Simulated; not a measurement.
ZnO:
```xyz
2
Lattice="0.0000 2.1371 2.1371 2.1371 0.0000 2.1371 2.1371 2.1371 0.0000" Properties=species:S:1:pos:R:3 pbc="T T T"
Zn     2.1371     2.1371     2.1371
O      0.0000     0.0000     0.0000
```

Relaxed with HSE06.

### Question
Give the Bader charges and basin volumes of the independent atoms, plane-wave PAW HSE06.

### Answer


```json
[
 {"atom": "Zn1", "Bader charge (e)": "+1.35", "Bader volume (Å³)": "8.4"},
 {"atom": "O2", "Bader charge (e)": "-1.35", "Bader volume (Å³)": "11.1"}
]
```

Space group Fm-3m (rock salt). This is a known high-pressure phase of the composition, computed here at zero pressure and temperature. The cell was relaxed with HSE06 under the symmetry of its start; whether a distortion lowers the energy is not shown.

Potentials: the later of the program's two PAW sets.
